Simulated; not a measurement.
Input:

Input:
```yaml
crystal:
  lattice:
    - [0.0, 3.4331927667, 3.4331927667]
    - [3.4331927667, 0.0, 3.4331927667]
    - [3.4331927667, 3.4331927667, 0.0]
  atoms:
    - { symbol: Ba, position: [0.0, 0.0, 0.0] }
    - { symbol: Te, position: [0.5, 0.5, 0.5] }
kpoints:
  mp_grid: { grid: [7, 7, 7] }
  band_path:
    path:
      - [[0.0, 0.0, 0.0], [0.5, 0.0, 0.5], [0.625, 0.25, 0.625]]  # Γ-X-U
      - [[0.375, 0.375, 0.75], [0.0, 0.0, 0.0], [0.5, 0.5, 0.5], [0.5, 0.25, 0.75], [0.5, 0.0, 0.5]]  # K-Γ-L-W-X
      - [VBM, CBM]
    npoints: 18
basis: { xc_grid: 2 }
hamiltonian:
  xc: lda
  pseudopotentials: { kind: paw }
scf:
  n_extra_bands: 8
  convergence: { dr2_threshold: 0.0000000001 }
  occupations: { method: fixed }
checkpoint: { write: static.run }
output:
  forces: true
  stress: true
  eigenvalues: true
  cutoff_correction: 700 eV
  dos:
    e_range: [-15.0, 12.0]
    de: 0.05
    nscf_kmesh: { grid: [11, 11, 11] }
    projected: { site_lists: { cell: [Ba, Te] } }
```

Output (shortened):

```
Pseudopotential: Ba, paw, valence charge 10
Pseudopotential: Te, paw, valence charge 16
Functional definition: SPW92
Crystal: 2 atoms, lattice volume = 80.933 Å³
Basis set: ecut = 420 eV, 1591 PW (Γ), exchange–correlation on 72×72×72 points (8 copies of the dense FFT grid, shifted against one another)
Bands: 21, of which v1, the nominal top of the filled ones, is band 13 counted from 1 (12 counted from 0)
Symmetry: 48 space group operations
Space group: Fm-3m (ITA 225), of the structure as read, at distance tolerance 4.3e-5 Å
k-points: 20 of 343
SCF iter   1: F=—  HF=-12610.410600 eV  |F-HF|=—  |Δ(HF+E_count)|=         —  Δρ=3.69e-3  dr2=6.11e-3  ethr=1.77e-3  ⟨swp⟩=5.8  Hψ=1919  notcnv=0  defer=100
preconditioner: auto → none
SCF iter   2: F=—  HF=-12610.408393 eV  |F-HF|=—  |Δ(HF+E_count)|=   2.21e-3  Δρ=1.73e-3  dr2=9.77e-4  ethr=2.35e-5  ⟨swp⟩=3.0  Hψ=832  notcnv=0  defer=119
SCF iter   3: F=—  HF=-12610.408382 eV  |F-HF|=—  |Δ(HF+E_count)|=   1.14e-5  Δρ=4.16e-4  dr2=1.10e-4  ethr=3.76e-6  ⟨swp⟩=1.9  Hψ=432  notcnv=0  defer=117
SCF iter   4: F=—  HF=-12610.408371 eV  |F-HF|=—  |Δ(HF+E_count)|=   1.08e-5  Δρ=4.04e-5  dr2=1.47e-6  ethr=4.23e-7  ⟨swp⟩=2.5  Hψ=581  notcnv=0  defer=106
SCF iter   5: F=—  HF=-12610.408368 eV  |F-HF|=—  |Δ(HF+E_count)|=   2.55e-6  Δρ=9.68e-6  dr2=1.41e-7  ethr=5.64e-9  ⟨swp⟩=2.0  Hψ=627  notcnv=0  defer=70
SCF iter   6: F=—  HF=-12610.408368 eV  |F-HF|=—  |Δ(HF+E_count)|=   5.62e-8  Δρ=2.79e-6  dr2=9.59e-9  ethr=5.44e-10  ⟨swp⟩=2.1  Hψ=595  notcnv=0  defer=70
SCF iter   7: F=—  HF=-12610.408368 eV  |F-HF|=—  |Δ(HF+E_count)|=   2.72e-9  Δρ=4.49e-7  dr2=3.63e-10  ethr=3.69e-11  ⟨swp⟩=2.0  Hψ=629  notcnv=0  defer=70
SCF iter   8: F=-12610.408368 eV  HF=-12610.408368 eV  |F-HF|=2.36e-11  |Δ(HF+E_count)|=  1.60e-10  Δρ=1.19e-7  dr2=2.34e-11  ethr=1.00e-12  ⟨swp⟩=15.0  Hψ=3735  notcnv=0
SCF 1 converged in 8 iterations: F = -12610.408368 eV  dr2 = 2.34e-11
NSCF: frozen V_eff on 16 k-points
NSCF: frozen V_eff on 16 k-points
NSCF: frozen V_eff on 16 k-points
NSCF: frozen V_eff on 1 k-points
NSCF: frozen V_eff on 5 k-points
NSCF: frozen V_eff on 5 k-points
NSCF: frozen V_eff on 5 k-points
NSCF: frozen V_eff on 5 k-points
NSCF: frozen V_eff on 3 k-points
NSCF: frozen V_eff on 129 k-points
NSCF: frozen V_eff on 56 k-points
SCF converged after 8 iterations
Free energy (F): -12610.408368 eV
Harris-Foulkes:  -12610.408368 eV  (|F-HF|=2.36e-11)
Internal energy: -12610.408368 eV  (E = F + TS)
E sigma→0 (E₀):  -12610.408368 eV
Estimated correction to a cutoff of 700 eV: -0.001356 eV
Fermi energy:    6.733204 eV
--- Per-component energies (eV) ---
  E_band       = -324.557060
  E_kinetic    = 352.062864
  E_local      = -1795.853185  (includes V_loc(G=0)·N_el)
  E_nonlocal   = -244.155623
  E_hartree    = 1014.037913
  E_xc         = -291.919833
  E_vxc        = -242.273856  (∫ρ·V_xc dr)
  E_paw        = -9568.420712  (= ΣΔE_a)
  E_vpaw       = -422.412625  (= ΣTr[D̂ρ^β])
  E_aug_tail   = -0.000215  (compensation charges beyond the density's cutoff)
  E_ewald      = -2077.120754
  E_core_change = 0.961177  (= ΣΔE_core)
  E_smearing   =  0.000000  (= −TS)
  E_closure    = 0.000000  (closes the sum)
  Σ components = -12610.408368   (vs F -12610.408368, Δ=0.00e0)
  [band-id]    e_kinetic+e_local+e_nonlocal+2·e_hartree+e_vxc+e_vpaw+e_augmentation_tail = -324.556814   (vs E_band -324.557060, Δ=2.46e-4)
--- Forces (eV/Å), atoms counted from 1 ---
  atom   1  Ba     0.00000000     0.00000000     0.00000000
  atom   2  Te     0.00000000     0.00000000     0.00000000
  max |Σ_I F_I| component: 0.0 eV/Å
--- Stress (GPa, compression-positive) ---
       -0.002556       0.000000       0.000000
        0.000000      -0.002556       0.000000
        0.000000       0.000000      -0.002556
  P = ⅓ Tr σ = -0.0026 GPa (-0.026 kbar)
--- Band table (eV; the first three rows and the last of 20) ---
  k-point 0: bands = ["-28.1545", "-28.1545", "-28.1432", "-28.1432", "-28.1432", "-20.0546", "-5.1647", "-5.1647", "-5.1647", "-2.9825", "6.7332", "6.7332", "6.7332", "9.6097", "9.6097", "9.6097", "9.7109", "10.3484", "10.3484", "12.8708", "15.5630"]
  k-point 1: bands = ["-28.1545", "-28.1545", "-28.1432", "-28.1432", "-28.1432", "-20.0511", "-5.3020", "-5.1671", "-5.1671", "-2.7861", "6.0548", "6.4203", "6.4203", "9.6239", "9.8699", "9.8699", "10.5941", "10.9417", "10.9417", "13.4320", "15.4286"]
  k-point 2: bands = ["-28.1545", "-28.1545", "-28.1432", "-28.1431", "-28.1431", "-20.0433", "-5.5550", "-5.1724", "-5.1724", "-2.3906", "5.0536", "5.9030", "5.9030", "9.8741", "10.5575", "10.5575", "12.0560", "12.3122", "12.3122", "14.3207", "14.7842"]
  k-point 19: bands = ["-28.1548", "-28.1545", "-28.1432", "-28.1431", "-28.1429", "-20.0297", "-5.4530", "-5.3694", "-5.2755", "-2.4560", "5.2950", "5.7638", "5.8355", "9.8130", "10.6726", "11.8889", "12.2365", "12.4741", "14.3527", "14.3917", "14.6638"]
```

Cost: about 27 core-seconds (a rough figure) on shared cores.

Symmetry was held in the LDA relaxation; of distortions, only those at the zone centre were tested. Scalar-relativistic: spin–orbit coupling is off unless named, which matters more the heavier the elements.

Potentials: the later of the program's two PAW sets.

The program is a plane-wave DFT code.
